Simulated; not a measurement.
Density of states of a CuSn9 cell (a random packing after short dynamics, relaxed), per eV and atom, broadened by Gaussian smearing of width 0.1 eV and averaged over bins of 0.3 eV, from 8 eV under the Fermi level at most up to where the solved bands end.

These are results of DFT PBE, scalar-relativistic, plane waves, PAW, not measurements.

Plane waves to 420 eV, a k mesh through Γ of 3×3×4 on the computed 20-atom cell and Gaussian smearing (0.10 eV); no spin polarisation.

```yaml
crystal:
  lattice:
    - [8.44745, 0.76221, 0.23025]
    - [0.75548, 8.27471, -0.12470]
    - [0.23370, -0.13764, 7.92602]
  atoms:
    - { symbol: Sn, position: [0.00985, 0.51946, 0.20567] }
    - { symbol: Sn, position: [0.79139, 0.97087, 0.50741] }
    - { symbol: Sn, position: [0.85286, 0.54000, 0.84601] }
    - { symbol: Sn, position: [0.09389, 0.16960, 0.35699] }
    - { symbol: Sn, position: [0.51892, 0.91271, 0.83045] }
    - { symbol: Sn, position: [0.16562, 0.27435, 0.73138] }
    - { symbol: Sn, position: [0.16024, 0.98378, 0.98930] }
    - { symbol: Sn, position: [0.73200, 0.27011, 0.25871] }
    - { symbol: Sn, position: [0.40027, 0.26154, 0.01922] }
    - { symbol: Sn, position: [0.46117, 0.01554, 0.35041] }
    - { symbol: Sn, position: [0.49395, 0.64879, 0.16320] }
    - { symbol: Sn, position: [0.49868, 0.52426, 0.76833] }
    - { symbol: Sn, position: [0.71479, 0.62288, 0.45685] }
    - { symbol: Sn, position: [0.79493, 0.17421, 0.85664] }
    - { symbol: Sn, position: [0.78811, 0.86787, 0.10107] }
    - { symbol: Sn, position: [0.17728, 0.77295, 0.37825] }
    - { symbol: Sn, position: [0.15161, 0.67888, 0.75726] }
    - { symbol: Sn, position: [0.36425, 0.40590, 0.42013] }
    - { symbol: Cu, position: [0.05730, 0.99436, 0.65314] }
    - { symbol: Cu, position: [0.53555, 0.19117, 0.65250] }
```

```csv
E − E_F (eV),total,Sn 5p,Sn 5s,Cu 3d,Cu 4s
-7.90,0.336,0.109,0.219,0.002,0.004
-7.60,0.291,0.094,0.189,0.003,0.003
-7.30,0.296,0.090,0.197,0.003,0.004
-7.00,0.380,0.114,0.254,0.006,0.004
-6.70,0.457,0.128,0.312,0.009,0.005
-6.40,0.437,0.118,0.302,0.010,0.004
-6.10,0.407,0.106,0.283,0.011,0.004
-5.80,0.402,0.099,0.282,0.014,0.003
-5.50,0.337,0.078,0.238,0.015,0.002
-5.20,0.369,0.087,0.253,0.023,0.003
-4.90,0.228,0.049,0.155,0.020,0.002
-4.60,0.015,0.003,0.010,0.002,0.000
-4.30,0.069,0.045,0.010,0.007,0.007
-4.00,0.316,0.198,0.032,0.065,0.018
-3.70,0.713,0.371,0.047,0.276,0.014
-3.40,1.235,0.389,0.061,0.767,0.011
-3.10,1.597,0.332,0.075,1.170,0.012
-2.80,0.888,0.357,0.070,0.445,0.009
-2.50,0.587,0.365,0.068,0.139,0.008
-2.20,0.570,0.399,0.073,0.085,0.006
-1.90,0.529,0.390,0.075,0.048,0.007
-1.60,0.570,0.429,0.085,0.038,0.007
-1.30,0.628,0.481,0.095,0.030,0.008
-1.00,0.472,0.368,0.072,0.016,0.005
-0.70,0.552,0.431,0.084,0.016,0.006
-0.40,0.478,0.371,0.073,0.013,0.007
-0.10,0.558,0.438,0.084,0.011,0.007
0.20,0.533,0.422,0.076,0.010,0.006
0.50,0.539,0.430,0.070,0.008,0.008
```

The columns after the total are the largest Löwdin projections on the valence shells of the potentials, so they needn't add up, and the weight of a shell that a potential lacks goes to other orbitals. The cell has no gap on the mesh.

The relaxation stopped before its thresholds.

The k mesh is coarse.

Cost: 2 runs of about 39 core-minutes in all (earlier runs that led there not counted), on Intel Xeon Processor @ 2.50GHz (Skylake/Cascade Lake) (shared hosts).